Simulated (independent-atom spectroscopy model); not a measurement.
Calculated: refractive index n = 1 − δ + i β from Henke atomic scattering factors, independent atoms; the tables cover 30 eV to 30 keV.

The intended calculation: TbSe₂, density 7.623 g/cm³, photon energy 6930.3 eV.

**Question.** This was typed. What does the program do?

```yaml
formula: Tb2Se
density: 7.623   # g/cm3
photon_energy: 6930.3   # eV
```

**Answer.** It runs and returns δ = 2.453e-05, β = 1.669e-06. The atom counts were typed in reverse order, Tb₂Se for TbSe₂. The sound input gives δ = 2.580e-05 and β = 1.525e-06.
